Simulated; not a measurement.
Input for the program (plane-wave DFT, PAW):

```yaml
crystal:
  lattice:
    - [4.4094658438, 0.0, 0.0]
    - [0.0, 4.4094658438, 0.0]
    - [0.0, 0.0, 4.4094658438]
  atoms:
    - { symbol: Mn, position: [0.0, 0.5, 0.5], spin: 4.61 }
    - { symbol: Mn, position: [0.5, 0.0, 0.5], spin: 4.61 }
    - { symbol: Mn, position: [0.5, 0.5, 0.0], spin: 4.61 }
    - { symbol: P, position: [0.0, 0.0, 0.0] }
basis:
  ecutwfc: 420
kpoints:
  mp_grid: { grid: [10, 10, 10] }
hamiltonian:
  xc: pbe
scf:
  occupations: { method: gaussian, width: 0.1 }
output:
  forces: true
  stress: true
  eigenvalues: true
  populations: true
magnetization:
  spin_polarized: true
```

It can be run as
```bash
dft run input.yaml --threads 1 --pin off --backend cpu --events-out ev --progress --plain --runs-dir out  # memory cap (--max-ram) not shown
```

Computed with DFT PBE, scalar-relativistic, plane waves, PAW.

From the run's log, abridged:

```
Pseudopotentials: kind: paw
Pseudopotential: Mn, paw, valence charge 15, recommended cutoff 420 eV (normal)
Pseudopotential: P, paw, valence charge 5, recommended cutoff 420 eV (normal)
Functional definition: PBE
Crystal: 4 atoms, lattice volume = 85.735 Å³
Basis set: ecut = 420 eV, 1743 PW (Γ), exchange–correlation on 60×60×60 points (8 copies of the dense FFT grid, shifted against one another)
Bands: 39, of which v1, the nominal top of the filled ones, is band 25 counted from 1 (24 counted from 0)
Symmetry: 48 space group operations
Space group: Pm-3m (ITA 221), of the structure as read, at distance tolerance 4.4e-5 Å
Magnetic group: BNS 221.92 (UNI 1594), of the structure as read, at distance tolerance 4.4e-5 Å
k-points: 56 of 1000
Initial density: superposition of atomic densities (chi_scale 0.1, normalization cell, long waves kept (reshape's long-wave potential 0.01 eV rms))
Starting moments: Σ|m| = 13.83 μB on 3 of 4 sites
Initial wavefunctions: pseudopotential atomic-orbital guess
Functional: x = pbe(κ = 0.804, μ = 0.21951497), c = pbe(β = 0.06672455)
SCF iter   1: F=—  HF=-12448.077405 eV  |F-HF|=—  |Δ(HF+E_count)|=         —  Δρ=3.61e-2 (↑2.90e-2 ↓3.61e-2) dr2=3.11e0  dr2_m=6.82e-2  M=12.761 μB ∫|m|=12.963 μB  β_m=0.30  ethr=3.10e-3  ⟨swp⟩=7.1  Hψ=16787  notcnv=0
Mixer restart at iter 1: flushing history
spin=Collinear: Kerker preconditioning applied to the charge; magnetization (m = ρ↑ − ρ↓) channel mixes plain (no charge-response kernel on spin).
SCF iter   2: F=—  HF=-12448.453918 eV  |F-HF|=—  |Δ(HF+E_count)|=   3.77e-1  Δρ=2.24e-2 (↑1.02e-2 ↓2.24e-2) dr2=9.35e-1  dr2_m=5.84e-2  M=12.780 μB ∫|m|=12.961 μB  β_m=0.44  ethr=3.10e-3  ⟨swp⟩=2.6  Hψ=7508  notcnv=0  defer=397
SCF iter   3: F=—  HF=-12448.789486 eV  |F-HF|=—  |Δ(HF+E_count)|=   3.36e-1  Δρ=9.10e-3 (↑3.28e-3 ↓9.10e-3) dr2=1.58e-1  dr2_m=1.74e-2  M=12.795 μB ∫|m|=12.965 μB  β_m=0.62  ethr=1.87e-3  ⟨swp⟩=2.2  Hψ=6533  notcnv=0  defer=395
SCF iter   4: F=—  HF=-12448.810962 eV  |F-HF|=—  |Δ(HF+E_count)|=         —  Δρ=2.24e-3 (↑2.24e-3 ↓2.00e-3) dr2=1.48e-2  dr2_m=3.49e-4  M=12.832 μB ∫|m|=12.994 μB  β_m=0.62  ethr=3.15e-4  ⟨swp⟩=2.4  Hψ=7647  notcnv=0  defer=364
Mixer restart at iter 4: flushing history
SCF iter   5: F=—  HF=-12448.814736 eV  |F-HF|=—  |Δ(HF+E_count)|=   3.77e-3  Δρ=1.34e-3 (↑9.59e-4 ↓1.34e-3) dr2=5.46e-3  dr2_m=3.53e-4  M=12.860 μB ∫|m|=13.017 μB  β_m=0.81  ethr=2.97e-5  ⟨swp⟩=2.3  Hψ=6354  notcnv=0  defer=364
SCF iter   6: F=—  HF=-12448.816273 eV  |F-HF|=—  |Δ(HF+E_count)|=   1.54e-3  Δρ=7.42e-4 (↑7.42e-4 ↓7.15e-4) dr2=2.08e-3  dr2_m=1.22e-5  M=12.887 μB ∫|m|=13.038 μB  β_m=0.80  ethr=1.09e-5  ⟨swp⟩=2.0  Hψ=5278  notcnv=0  defer=364
SCF iter   7: F=—  HF=-12448.815735 eV  |F-HF|=—  |Δ(HF+E_count)|=   5.38e-4  Δρ=6.52e-4 (↑6.52e-4 ↓3.30e-4) dr2=4.08e-4  dr2_m=2.51e-5  M=12.893 μB ∫|m|=13.044 μB  β_m=0.83  ethr=4.15e-6  ⟨swp⟩=2.5  Hψ=7707  notcnv=0  defer=364
SCF iter   8: F=—  HF=-12448.815830 eV  |F-HF|=—  |Δ(HF+E_count)|=   9.55e-5  Δρ=1.52e-4 (↑1.52e-4 ↓1.51e-4) dr2=5.92e-5  dr2_m=6.80e-7  M=12.887 μB ∫|m|=13.039 μB  β_m=0.91  ethr=8.16e-7  ⟨swp⟩=2.5  Hψ=6477  notcnv=0  defer=364
SCF iter   9: F=—  HF=-12448.815840 eV  |F-HF|=—  |Δ(HF+E_count)|=   9.66e-6  Δρ=7.27e-5 (↑6.88e-5 ↓7.27e-5) dr2=1.91e-5  dr2_m=1.24e-7  M=12.886 μB ∫|m|=13.038 μB  β_m=0.96  ethr=1.18e-7  ⟨swp⟩=1.9  Hψ=5328  notcnv=0  defer=364
SCF iter  10: F=—  HF=-12448.815838 eV  |F-HF|=—  |Δ(HF+E_count)|=   2.10e-6  Δρ=2.04e-5 (↑2.04e-5 ↓7.24e-6) dr2=3.01e-7  dr2_m=8.76e-8  M=12.887 μB ∫|m|=13.038 μB  β_m=0.98  ethr=3.83e-8  ⟨swp⟩=2.0  Hψ=5468  notcnv=0  defer=364
SCF iter  11: F=—  HF=-12448.815838 eV  |F-HF|=—  |Δ(HF+E_count)|=   2.92e-7  Δρ=4.25e-6 (↑4.16e-6 ↓4.25e-6) dr2=6.57e-8  dr2_m=8.10e-9  M=12.887 μB ∫|m|=13.038 μB  β_m=0.99  ethr=6.02e-10  ⟨swp⟩=2.4  Hψ=6308  notcnv=0  defer=364
SCF iter  12: F=-12448.815838 eV  HF=-12448.815838 eV  |F-HF|=8.77e-9  |Δ(HF+E_count)|=   2.15e-8  Δρ=1.88e-6 (↑1.07e-6 ↓1.88e-6) dr2=1.10e-8  dr2_m=3.18e-10  M=12.887 μB ∫|m|=13.038 μB  ethr=1.31e-10  ⟨swp⟩=9.6  Hψ=22068  notcnv=0
SCF 1 converged in 12 iterations: F = -12448.815838 eV  dr2 = 1.10e-8
WARN: an SCF from ferrimagnetic starting moments (-4.61, 4.61, 4.61, 0.00 Bohr magnetons, atom by atom) was not made, by what the run has read of turns of its moments that order reads lower: the deck asks for what bars it, or types moments that do (magnetization.spin_polarized, in the input reference, names some of the keys), or the run goes by scf.lower_state_search: light, the default, which as a rule tries one only behind a close that has lost an order of both signs, or on which an open d or half-filled 4f shell of a PAW file has lost a moment that was set nearer to Hund's than to what is left; or, under a Hubbard U, one that names an f shell that the input leaves bare beside given moment ...
SCF converged after 12 iterations
Magnetization: 12.8868 μB (31.4434 up, 18.5566 down)
Absolute magnetization: 13.0403 μB (∫|ρ↑−ρ↓|, with the PAW one-centre terms)
Spin contamination: 0.2340 ħ² per cell (⟨S²⟩ above its minimum at these occupations)
Per-site moments (μB) at R_I (Å): [(4.19551877, 1.28615981), (4.19551877, 1.28615981), (4.19551877, 1.28615981), (-0.02572879, 1.28615981)]
Free energy (F): -12448.815838 eV
Harris-Foulkes:  -12448.815838 eV  (|F-HF|=8.77e-9)
Internal energy: -12448.785792 eV  (E = F + TS)
E sigma→0 (E₀):  -12448.800815 eV
Entropy (-TS):   -0.030046 eV (-7.511 meV/atom)
Fermi energy:    8.653234 eV
--- Per-component energies (eV) ---
  E_band       = -986.290216
  E_kinetic    = 955.311257
  E_local      = -7404.054182  (includes V_loc(G=0)·N_el)
  E_nonlocal   = 789.045909
  E_hartree    = 3042.904604
  E_xc         = -386.933155
  E_vxc        = -476.272116  (∫ρ·V_xc dr)
  E_paw        = -4490.056307  (= ΣΔE_a)
  E_vpaw       = -936.139073  (= ΣTr[D̂ρ^β])
  E_aug_tail   = -0.000026  (compensation charges beyond the density's cutoff)
  E_ewald      = -4955.003893
  E_smearing   = -0.030046  (= −TS)
--- Forces (eV/Å), atoms counted from 1 ---
  atom   1  Mn     0.00000000     0.00000000     0.00000000
  atom   2  Mn     0.00000000     0.00000000     0.00000000
  atom   3  Mn     0.00000000     0.00000000     0.00000000
  atom   4  P      0.00000000     0.00000000     0.00000000
--- Stress (GPa, compression-positive) ---
      -16.265222       0.000000       0.000000
        0.000000     -16.265222       0.000000
        0.000000       0.000000     -16.265222
  P = ⅓ Tr σ = -16.2652 GPa (-162.652 kbar)
--- Band table (eV; the first three rows and the last of 112) ---
  k-point 0 ↑: bands = ["-72.7546", "-72.7479", "-72.7479", "-41.5546", "-41.5546", "-41.5546", "-41.5466", "-41.5466", "-41.5466", "-41.3889", "-41.3889", "-41.3889", "-1.7981", "4.1649", "5.1254", "5.1254", "5.2796", "5.2796", "5.2796", "6.2112", "6.2112", "6.2112", "6.6229", "6.6229", "6.6690", "6.6690", "6.6690", "6.6722", "6.7227", "7.0206", "7.0206", "7.0206", "11.7132", "11.7132", "13.0393", "13.0393", "13.0393", "16.8518", "16.8518"]
  k-point 1 ↑: bands = ["-72.7545", "-72.7481", "-72.7479", "-41.5544", "-41.5544", "-41.5544", "-41.5468", "-41.5468", "-41.5467", "-41.3891", "-41.3890", "-41.3890", "-1.7572", "4.1483", "5.0363", "5.1650", "5.2718", "5.2718", "5.2938", "6.0839", "6.0967", "6.0967", "6.1965", "6.6015", "6.6238", "6.7003", "6.7087", "6.7087", "7.0207", "7.1491", "7.1491", "7.3175", "11.6344", "11.7462", "12.9689", "12.9689", "13.1649", "16.3418", "16.3541"]
  k-point 2 ↑: bands = ["-72.7541", "-72.7485", "-72.7479", "-41.5538", "-41.5536", "-41.5536", "-41.5472", "-41.5472", "-41.5467", "-41.3898", "-41.3893", "-41.3893", "-1.6436", "3.9642", "4.8652", "5.2404", "5.2404", "5.2768", "5.3334", "5.8419", "5.9575", "5.9575", "6.1555", "6.5348", "6.6138", "6.6462", "6.6502", "6.6502", "7.0208", "7.5160", "7.5160", "7.7594", "11.3862", "11.8487", "12.6983", "12.6983", "13.7032", "15.3886", "15.9555"]
  k-point 55 ↓: bands = ["-68.3619", "-68.3619", "-68.3619", "-37.2194", "-37.2194", "-37.2194", "-37.2141", "-37.1778", "-37.1778", "-37.1778", "-37.1508", "-37.1508", "-0.8069", "5.6407", "5.6407", "5.6407", "7.1780", "7.1780", "7.1780", "8.2065", "9.5484", "9.5484", "9.5484", "9.7807", "10.0429", "10.0429", "10.0429", "10.2797", "10.2797", "10.8796", "10.8796", "10.8796", "12.4301", "12.4301", "12.4301", "15.9586", "15.9586", "15.9586", "20.1454"]
--- Löwdin populations: 4 sites ---
  site symbol q [e]    m [muB]
     0     Mn     14.4422     4.3009
     1     Mn     14.4422     4.3009
     2     Mn     14.4422     4.3009
     3      P      6.0187    -0.0188
  spilling = 0.013095 (of n_electrons = 50.000000)
```

Self-consistency was reached.

The state reached may not be the lowest one. The program reads another magnetic order as possibly lower. Only parallel moments were tried here.

Time and hardware: the PBE single point behind this (4 atoms in its input) took 27 s of wall time on one thread (processor not recorded). The program was a development build.
